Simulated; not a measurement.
hypothetical Ag (diamond)

```yaml
crystal:
  lattice:
    - [0.00000, 3.01914, 3.01914]
    - [3.01914, 0.00000, 3.01914]
    - [3.01914, 3.01914, 0.00000]
  atoms:
    - { symbol: Ag, position: [0.75000, 0.75000, 0.75000] }
    - { symbol: Ag, position: [0.50000, 0.50000, 0.50000] }
```

The slice is a {100} plane (indices of the conventional cell) through the point (0.750, 0.750, 0.750) (fractional), spanned by u = [100] and v = [0 1 -1] in vectors of this cell: u (4.27 Å) and v (4.27 Å, at 90° to u). It covers one period; positions are fractions (u, v).

All values below come from PBEsol (plane waves to 420 eV, PAW, scalar-relativistic). k mesh 13×13×13. These are valence fields of a PAW run, semicore shells included where kept as valence: close to a nucleus they are smooth pseudo fields. Ag was placed on the diamond prototype; in this space group it isn't among the measured cells at hand, so it is a hypothetical phase, unless it forms under other conditions; the measured ambient cells at hand have space group No. 225. Ag was relaxed with its symmetry unable to fall.

**Question.** Sketch the electron localisation function (ELF) on this plane as a map.

**Answer.** 
```
|xxxxxx99775533222222222222222222222233557799xxxx|
|xxxx998866443322222222222222222222223344668899xx|
|999988775533222222221111111111222222223355778899|
|777766554433222222111111111111112222223344556677|
|555544333322222211111111111111111122222233334455|
|333333222222221111111111111111111111222222223333|
|222222222222111111110000000000111111112222222222|
|222222222211111111000000000000001111111122222222|
|222222221111111100000000000000000011111111222222|
|222222111111110000000000000000000000111111112222|
|222222111111110000000000000000000000111111112222|
|222222111111110000000000000000000000111111112222|
|222222111111110000000000000000000000111111112222|
|222222111111110000000000000000000000111111112222|
|222222221111111100000000000000000011111111222222|
|222222222211111111000000000000001111111122222222|
|222222222222111111110000000000111111112222222222|
|333333222222221111111111111111111111222222223333|
|555544333322222211111111111111111122222233334455|
|777766554433222222111111111111112222223344556677|
|999988775533222222221111111111222222223355778899|
|xxxx998866443322222222222222222222223344668899xx|
|xxxxxx99775533222222222222222222222233557799xxxx|
|xxxxxx99775533222222222222222222222233557799xxxx|
```
Scale: ten equal steps from 0.03 (start of '0') to 0.62 (end of '9'), in the order '0123456789'. Values: electron localisation function (ELF). The map has 24 points along u (two characters each, u = 0 at the left) and 24 along v (v = 0 in the bottom row). Points within 0.5 Å of a nucleus are blanked (x), as the pseudised field means little there.
